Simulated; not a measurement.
Q: BaGaSiH in space group P3m1 (No. 156; Ba on 1a, Ga on 1c, Si on 1b, H on 1c) is relaxed with the unnamed program at the PBE level (PAW). What lattice parameters of the conventional cell result?

A: a = 4.299 Å, c = 5.238 Å.

Q: Give the free coordinates with the occupied sites.

A: In one choice of origin and axes:

```json
[
 {"atom": "Ba", "site": "1a", "symmetry": "3m.", "x": "0.0000", "y": "0.0000", "z": "0.0001"},
 {"atom": "Ga", "site": "1c", "symmetry": "3m.", "x": "0.6667", "y": "0.3333", "z": "0.5416"},
 {"atom": "Si", "site": "1b", "symmetry": "3m.", "x": "0.3333", "y": "0.6667", "z": "0.4548"},
 {"atom": "H", "site": "1c", "symmetry": "3m.", "x": "0.6667", "y": "0.3333", "z": "0.8772"}
]
```

Q: Is it a metal or does it have a gap at this level?

A: A gap of 0.56 eV, indirect.

The workflow started from a Materials Project entry (that database holds measured and hypothetical structures alike); the Crystallography Open Database files this formula in space group No. 156, but the cells were not matched. Its standing as an ambient phase is unchecked. Symmetry was held in the PBE relaxation; whether a distortion lowers the energy is not shown. Spin–orbit coupling is left out wherever it is not named.

Potentials: the later of the program's two PAW sets.
